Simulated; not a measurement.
VBiO4:
```cif
data_Bi4O16V4
_chemical_formula_sum 'V4 Bi4 O16'
_space_group_name_H-M_alt 'I41/amd :1'
_space_group_IT_number 141
_space_group_name_Hall 'I 4bw 2bw -1bw'
_cell_length_a 7.30398
_cell_length_b 7.30398
_cell_length_c 6.40470
_cell_angle_alpha 90.000
_cell_angle_beta 90.000
_cell_angle_gamma 90.000
loop_
_atom_site_label
_atom_site_type_symbol
_atom_site_symmetry_multiplicity
_atom_site_Wyckoff_symbol
_atom_site_fract_x
_atom_site_fract_y
_atom_site_fract_z
_atom_site_occupancy
V1 V 4 b 0.00000 0.00000 0.50000 1
Bi1 Bi 4 a 0.00000 0.00000 0.00000 1
O1 O 16 h 0.31886 0.00000 0.07994 1
```
(The calculation used a cell of 12 atoms; values per cell refer to that cell.)

Relaxed at zero pressure with the unnamed program at the PBEsol level (PAW).

The volume is lowered by 3 % and shape and atoms relax at that volume. What pressure results, and how do the axes share the change?

3.9 GPa; a -1.3 %, b -1.3 %, c -0.5 %; the energy rises by 5 meV/atom.

The gap sampled on the k-mesh is 2.54 eV before. And after?

2.38 eV.

Give the new structure.


Space group I4₁/amd, origin choice 1 (No. 141); a = b = 7.2112 Å, c = 6.3734 Å, α = β = γ = 90.00°

```tsv
atom	site	symmetry	x	y	z
V	4b	-4m2	0.0000	0.0000	0.5000
Bi	4a	-4m2	0.0000	0.0000	0.0000
O	16h	.m.	0.3174	0.0000	0.0797
```

The phase is kept; no other phase was compared at this pressure.

Space group I4_1/amd. The workflow started from a Materials Project entry (that database holds measured and hypothetical structures alike); the Crystallography Open Database files this formula in space group No. 141, but the cells were not matched. It is not the phase usual at ambient conditions (monoclinic scheelite type, space group No. 15). The PBEsol relaxation kept the symmetry of its start; its stability against distortions is not shown here. No spin polarisation was allowed. No Hubbard U is applied. Scalar-relativistic: spin–orbit coupling is off unless named, which matters more the heavier the elements.

Potentials: the later of the program's two PAW sets.
